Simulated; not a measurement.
A starting guess for RuC:

```
CELL_PARAMETERS angstrom
      2.71554     0.00000     0.00000
     -1.35777     2.35173     0.00000
      0.00000     0.00000     2.65023
ATOMIC_POSITIONS crystal
  Ru 0.00000 0.00000 0.00000
  C  0.66667 0.33333 0.50000
```

Problem. What pressure does PBEsol (plane waves, PAW) find here?

Solution. 61.6 GPa.

Problem. Cell and atoms are relaxed under the start's symmetry. What changes?

Solution. The volume grows by 13.8 % and the energy changes by -222 meV/atom; space group P-6m2. Structure at the end of this first relaxation, on a coarse k-mesh:
```
CELL_PARAMETERS angstrom
      2.88942     0.00000     0.00000
     -1.44471     2.50231     0.00000
      0.00000     0.00000     2.66293
ATOMIC_POSITIONS crystal
  Ru 0.00000 0.00000 0.00000
  C  0.66667 0.33333 0.50000
```

The cell is a constructed one: a structure type filled with these elements; neither database checked (COD, Materials Project) lists it. Whether it is the stable phase at ambient conditions was not checked. The PBEsol relaxation kept the symmetry of its start; whether a distortion lowers the energy is not shown. The run is not spin-polarised.

Potentials: the earlier of the program's two PAW sets. The files were generated under PBE; for other functionals the program regenerates the frozen cores, and for LDA and PBEsol the local potential too.
